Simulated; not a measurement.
A run. Input:

Input:
```yaml
crystal:
  lattice:
    - [3.7911229156, 0.0, 0.0]
    - [-1.8955614578, 3.2832087538, 0.0]
    - [0.0, 0.0, 46.0]
  periodic: [true, true, false]
  atoms:
    - { symbol: As, position: [0.3333333333, 0.6666666667, 0.3918531994] }
    - { symbol: Ge, position: [0.6666666667, 0.3333333333, 0.4165485554] }
    - { symbol: As, position: [0.6666666667, 0.3333333333, 0.4693597593] }
    - { symbol: Ti, position: [0.0, 0.0, 0.5] }
    - { symbol: As, position: [0.3333333333, 0.6666666667, 0.5306402407] }
    - { symbol: Ge, position: [0.3333333333, 0.6666666667, 0.5834514446] }
    - { symbol: As, position: [0.6666666667, 0.3333333333, 0.6081468006] }
kpoints:
  mp_grid: { grid: [18, 18, 1] }
basis: { xc_grid: 2 }
hamiltonian:
  xc: pbe
  pseudopotentials: { kind: paw }
scf:
  occupations: { method: gaussian, width: 0.05 }
relax:
  f_tol: 0.002
  max_steps: 80
  cell: { stress_2d_tol: 0.01 }
output:
  eigenvalues: true
```

Output (shortened):

```
Relaxation: its limit of steps is 80 (relax.max_steps)
Pseudopotentials: kind: paw
Pseudopotential: As, paw, valence charge 15
Pseudopotential: Ge, paw, valence charge 14
Pseudopotential: Ti, paw, valence charge 12
Functional definition: PBE
Crystal: 7 atoms, lattice volume = 572.564 Å³
Basis set: ecut = 420 eV, 11205 PW (Γ), exchange–correlation on 54×54×640 points (8 copies of the dense FFT grid, shifted against one another)
Bands: 60, of which v1, the nominal top of the filled ones, is band 50 counted from 1 (49 counted from 0)
Symmetry: 12 space group operations
Space group: P-3m1 (ITA 164), of the structure as read, at distance tolerance 8.3e-5 Å
k-points: 37 of 324
Initial wavefunctions: pseudopotential atomic-orbital guess
Eigensolver: davidson
Functional: x = pbe(κ = 0.804, μ = 0.2195149727645171), c = pbe(β = 0.06672455060314922)
all-band conjugate gradients solve this SCF's bands
SCF 1 converged in 7 iterations: F = -30515.530435 eV  dr2 = 5.10e-8
relax step   1: F+E_penalty+E_count = -30515.53043453 eV  Δ(F+E_penalty+E_count) = +0.000e0 eV  max|allowed force component| = 4.142e-3 eV/Å  Δτ_max = 0.0000 Å  P = +0.050 N/m  Ω = 572.564 Å³  fix = [c, alpha, beta]  reactions: c +0.000 N/m  (7 SCF iters, dr2 …
density extrapolation: transplant  |δρ|_rms = 1.580e-2 e/Å³  SAD shift = 4.851e-3 e/Å³
Crystal: 7 atoms, lattice volume = 572.916 Å³
Initial density: handed on by an earlier stage of this run
Initial wavefunctions: those handed on with the density
SCF 2 converged in 5 iterations: F = -30515.530433 eV  dr2 = 8.99e-10
relax step   2: F+E_penalty+E_count = -30515.53043309 eV  Δ(F+E_penalty+E_count) = +1.443e-6 eV  max|allowed force component| = 3.294e-3 eV/Å  Δτ_max = 0.0016 Å  P = +0.015 N/m  Ω = 572.916 Å³  energy of the carried Pulay correction = -1.402e-5 eV  fix = [c, …
density extrapolation: transplant  |δρ|_rms = 1.580e-2 e/Å³  SAD shift = 2.407e-3 e/Å³
Crystal: 7 atoms, lattice volume = 572.909 Å³
SCF 3 converged in 6 iterations: F = -30515.530436 eV  dr2 = 1.08e-10
relax step   3: F+E_penalty+E_count = -30515.53043593 eV  Δ(F+E_penalty+E_count) = -2.844e-6 eV  max|allowed force component| = 1.633e-3 eV/Å  Δτ_max = 0.0010 Å  P = +0.001 N/m  Ω = 572.909 Å³  energy of the carried Pulay correction = -1.374e-5 eV  fix = [c, …
Crystal: 7 atoms, lattice volume = 572.909 Å³
Initial wavefunctions: pseudopotential atomic-orbital guess (no wavefunctions were taken with the density)
SCF 4 converged in 7 iterations: F = -30515.530452 eV  dr2 = 3.38e-13
relax step   4: F+E_penalty+E_count = -30515.53045201 eV  Δ(F+E_penalty+E_count) = -1.608e-5 eV  max|allowed force component| = 1.638e-3 eV/Å  Δτ_max = 0.0000 Å  P = +0.001 N/m  Ω = 572.909 Å³  fix = [c, alpha, beta]  reactions: c +0.000 N/m  stress off …
SCF converged after 7 iterations
Free energy (F): -30515.530452 eV
Harris-Foulkes:  -30515.530452 eV  (|F-HF|=6.40e-10)
Internal energy: -30515.527061 eV  (E = F + TS)
E sigma→0 (E₀):  -30515.528757 eV
Entropy (-TS):   -0.003391 eV (-0.484 meV/atom)
Fermi energy:    -4.659077 eV
--- Per-component energies (eV) ---
  E_band       = -2863.241708
  E_kinetic    = 903.725835
  E_local      = -554576.575946  (includes V_loc(G=0)·N_el)
  E_nonlocal   = -1837.802180
  E_hartree    = 276540.216882
  E_xc         = -564.061427
  E_vxc        = -566.159251  (∫ρ·V_xc dr)
  E_paw        = -12427.224087  (= ΣΔE_a)
  E_vpaw       = 133.135371  (= ΣTr[D̂ρ^β])
  E_aug_tail   = 0.000697  (compensation charges beyond the density's cutoff)
  E_ewald      = 261446.193165
  E_smearing   = -0.003391  (= −TS)
  E_closure    =  0.000000  (closes the sum)
  Σ components = -30515.530452   (vs F -30515.530452, Δ=0.00e0)
--- Forces (eV/Å), atoms counted from 1 ---
  atom   1  As     0.00000000     0.00000000     0.00163820
  atom   2  Ge     0.00000000     0.00000000    -0.00116128
  atom   3  As     0.00000000     0.00000000    -0.00092697
  atom   4  Ti     0.00000000     0.00000000     0.00000000
  atom   5  As     0.00000000     0.00000000     0.00092697
  atom   6  Ge     0.00000000     0.00000000     0.00116128
  atom   7  As     0.00000000     0.00000000    -0.00163820
  max |Σ_I F_I| component: 9.25e-18 eV/Å
--- 2D stress c σ (N/m, compression-positive) ---
        0.001110       0.000000       0.000000
        0.000000       0.001110       0.000000
        0.000000       0.000000       0.000000
  P = ½ c Tr σ = 0.0011 N/m
  The stress holds the Pulay correction. Without it, at fixed plane waves: P = -0.0281 N/m
  The stress includes an estimate of the error left by incomplete SCF convergence (largest component 0.0000 N/m; it does not cover the PAW one-centre terms).
--- Band table (eV; the first three rows and the last of 37) ---
  k-point 0: bands = ["-62.0460", "-40.2568", "-40.2568", "-40.2568", "-40.2568", "-40.2114", "-40.2114", "-40.2114", "-40.2114", "-40.1958", "-40.1958", "-39.8060", "-39.8044", "-39.7888", "-39.7888", "-39.7818", "-39.7818", "-39.7199", "-39.7199", …
  k-point 1: bands = ["-62.0460", "-40.2568", "-40.2568", "-40.2568", "-40.2568", "-40.2114", "-40.2114", "-40.2114", "-40.2114", "-40.1957", "-40.1957", "-39.8059", "-39.8043", "-39.7891", "-39.7888", "-39.7818", "-39.7817", "-39.7198", "-39.7197", …
  k-point 2: bands = ["-62.0457", "-40.2568", "-40.2568", "-40.2565", "-40.2565", "-40.2115", "-40.2115", "-40.2114", "-40.2114", "-40.1956", "-40.1956", "-39.8057", "-39.8042", "-39.7897", "-39.7886", "-39.7817", "-39.7813", "-39.7193", "-39.7192", …
  k-point 36: bands = ["-62.0429", "-40.2554", "-40.2554", "-40.2550", "-40.2550", "-40.2119", "-40.2119", "-40.2119", "-40.2119", "-40.1941", "-40.1941", "-39.8030", "-39.8030", "-39.7882", "-39.7882", "-39.7853", "-39.7821", "-39.7173", "-39.7130", …
  ° read free of the cell's end (the report's vacuum.weakly_bound_levels)
  band table: 60 of 60 bands, residual norms ≤ 1.0e-3 eV
--- Relaxed structure (3 steps of the walk, 3 accepted, 1 SCFs on fresh bases) ---
  F+E_penalty+E_count = -30515.53045201 eV   max|allowed force component| = 1.638e-3 eV/Å   (the final SCF, on the basis selected at the relaxed cell)
to start a new deck from the relaxed geometry:
  cell:  # Å, volume = 572.9094 Å³
    - [3.79226563188145, 0.0, 4.0539141513911955e-128]
    - [-1.896132815940725, 3.284198375107982, 2.9712335800186883e-129]
    - [4.918860588667657e-127, 3.2561956295557234e-127, 46.0]
  atoms:
    - { symbol: As, position: [0.33333333333333326, 0.6666666666666665, 0.3918649556469486] }
    - { symbol: Ge, position: [0.6666666666666665, 0.33333333333333326, 0.41656395542523583] }
    - { symbol: As, position: [0.6666666666666665, 0.33333333333333326, 0.4693815295045545] }
    - { symbol: Ti, position: [0.0, 0.0, 0.5] }
    - { symbol: As, position: [0.33333333333333326, 0.6666666666666665, 0.5306184704954455] }
    - { symbol: Ge, position: [0.33333333333333326, 0.6666666666666665, 0.5834360445747642] }
    - { symbol: As, position: [0.6666666666666665, 0.33333333333333326, 0.6081350443530514] }
```

Cost: very roughly 11 core-minutes on shared cores.

The layer was typed in or built on a layer type; whether it exists free-standing was not checked. The PBE relaxation kept the symmetry of its start; its stability against distortions is not shown here. No spin polarisation was allowed. Spin–orbit coupling is left out wherever it is not named.

Potentials: the later of the program's two PAW sets.

The program is a plane-wave DFT code.
